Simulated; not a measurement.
Input:

Zr3O:
```cif
data_O6Zr18
_chemical_formula_sum 'Zr18 O6'
_space_group_name_H-M_alt 'R-3c :H'
_space_group_IT_number 167
_space_group_name_Hall '-R 3 2"c'
_cell_length_a 5.65855
_cell_length_b 5.65855
_cell_length_c 15.62875
_cell_angle_alpha 90.000
_cell_angle_beta 90.000
_cell_angle_gamma 120.000
loop_
_atom_site_label
_atom_site_type_symbol
_atom_site_symmetry_multiplicity
_atom_site_Wyckoff_symbol
_atom_site_fract_x
_atom_site_fract_y
_atom_site_fract_z
_atom_site_occupancy
Zr1 Zr 18 e 0.34105 0.34105 0.75000 1
O1 O 6 b 0.00000 0.00000 0.00000 1
```
(The calculation used a cell of 8 atoms; values per cell refer to that cell.)

This is the PBE-relaxed structure.

Question: All from plane-wave PAW PBE, unless another level is named. Predict the electronic character.

Answer: metallic (no gap).

Question: And the density of states at the Fermi level?

Answer: 0.37 states/eV per atom (mean over ±0.08 eV).

Question: What about the formation energy from the elements (no fitted shifts)?

Answer: -1.39 eV/atom.

The first step of the workflow began from a Materials Project structure, measured or hypothetical; the Crystallography Open Database files this formula in space group No. 167, but the cells were not matched. Its standing as an ambient phase is unchecked. Symmetry was held in the PBE relaxation; its stability against distortions is not shown here. No spin polarisation was allowed. The references are the lowest solids computed at this level, not always the standard phases (solids in place of the gases). Scalar-relativistic: spin–orbit coupling is off unless named, which matters more the heavier the elements.

Potentials: the later of the program's two PAW sets.
